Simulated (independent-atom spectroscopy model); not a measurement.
## X-ray reflectivity of Ta / Nb₂O₅ / TiN / La₂O₃ / Si

Calculated: specular X-ray reflectivity by Parratt recursion with Névot-Croce roughness and Henke factors; no beam divergence or background; θ is the grazing angle of incidence, not 2θ. Photon energy 8047.8 eV; layers from the top.

```csv
layer,density (g/cm³),thickness (nm),roughness of its top (nm)
Ta,15.3,25.6,0.6
Nb₂O₅,4.41,24.7,0.12
TiN,4.74,31,0.59
La₂O₃,5.76,27.1,0.77
Si,2.33,substrate,0.72
```

(θ (°), log₁₀ R): (0.060, -0.01), (0.070, -0.01), (0.080, -0.01), (0.090, -0.01), (0.100, -0.02), (0.110, -0.02), (0.120, -0.02), (0.130, -0.02), (0.140, -0.02), (0.150, -0.02), (0.160, -0.03), (0.170, -0.03), (0.180, -0.03), (0.190, -0.03), (0.200, -0.03), (0.210, -0.03), (0.220, -0.04), (0.230, -0.04), (0.240, -0.04), (0.250, -0.04), (0.260, -0.05), (0.270, -0.05), (0.280, -0.05), (0.290, -0.05), (0.300, -0.06), (0.310, -0.06), (0.320, -0.06), (0.330, -0.07), (0.340, -0.07), (0.350, -0.07), (0.360, -0.08), (0.370, -0.08), (0.380, -0.09), (0.390, -0.10), (0.400, -0.10), (0.410, -0.11), (0.420, -0.12), (0.430, -0.13), (0.440, -0.15), (0.450, -0.16), (0.460, -0.19), (0.470, -0.22), (0.480, -0.27), (0.490, -0.34), (0.500, -0.46), (0.510, -0.61), (0.520, -0.75), (0.530, -0.76), (0.540, -0.74), (0.550, -0.76)

The reflectivity stays below one half from 0.49° on. Away from its ends the grid shows 1 minimum deeper than 0.02 in log₁₀ R, and log₁₀ R is -0.8 at 0.55°.
